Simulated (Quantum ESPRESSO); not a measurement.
Field gradients of Li₉S₃N from PBE PAW (JTH datasets; density from pw.x of a modified build of Quantum ESPRESSO, gradients reconstructed from it by a script). The input of pw.x:

```
&CONTROL
  calculation = 'scf'
  prefix = 'x'
  pseudo_dir = './pseudo'
  outdir = './out'
  tprnfor = .true.
/
&SYSTEM
  ibrav = 0
  nat = 13
  ntyp = 3
  ecutwfc = 50
  ecutrho = 200
  occupations = 'fixed'
  nbnd = 29
/
&ELECTRONS
  conv_thr = 1e-11
/
ATOMIC_SPECIES
Li 6.940 Li.GGA_PBE-JTH.UPF
S 32.060 S.GGA_PBE-JTH.UPF
N 14.007 N.GGA_PBE-JTH.UPF
CELL_PARAMETERS angstrom
    5.455780000000     0.000000000000     0.000000000000
    0.000000000000     5.455780000000     0.000000000000
    0.000000000000     0.000000000000     5.455780000000
ATOMIC_POSITIONS crystal
Li     0.783140000000     0.216860000000     0.783140000000
Li     0.216860000000     0.783140000000     0.216860000000
Li     0.783140000000     0.783140000000     0.783140000000
Li     0.216860000000     0.216860000000     0.216860000000
Li     0.216860000000     0.783140000000     0.783140000000
Li     0.783140000000     0.216860000000     0.216860000000
Li     0.216860000000     0.216860000000     0.783140000000
Li     0.783140000000     0.783140000000     0.216860000000
Li     0.500000000000     0.500000000000     0.500000000000
S      0.500000000000     0.500000000000     0.000000000000
S      0.000000000000     0.500000000000     0.500000000000
S      0.500000000000     0.000000000000     0.500000000000
N      0.000000000000     0.000000000000     0.000000000000
K_POINTS automatic
4 4 4 0 0 0
```
The cell comes from the Materials Project (a computed structure). It is Li9S3N in Pm-3m; whether this form has been observed was not checked. Stability against distortions was not tested.

Vzz is the sum of three terms, each taken along its main axis: the smooth valence density, the ions (nucleus and frozen core) with the augmentation charges of all other spheres, and the all-electron minus smooth density in the atom's own sphere. The split hangs on the datasets.  Cores are frozen. Against all-electron runs on small test molecules, this scheme's |Vzz| missed by +6 % on Li, −3 % on S.

```
site                             smooth valence density  ions and other spheres  own sphere  Vzz (a.u.)
-------------------------------  ----------------------  ----------------------  ----------  ----------
Li1 (atoms 1, 2, 3, 4, 5, 6, …)                  -0.138                   0.111         ___         ___
S (atoms 10, 11, 12)                              0.007                   0.009         ___         ___
```

Problem. Complete the blanks.

Solution. 
- Li1 (atoms 1, 2, 3, 4, 5, 6, …), own sphere: -0.003
- Li1 (atoms 1, 2, 3, 4, 5, 6, …), Vzz (a.u.): -0.031
- S (atoms 10, 11, 12), own sphere: 0.190
- S (atoms 10, 11, 12), Vzz (a.u.): 0.205
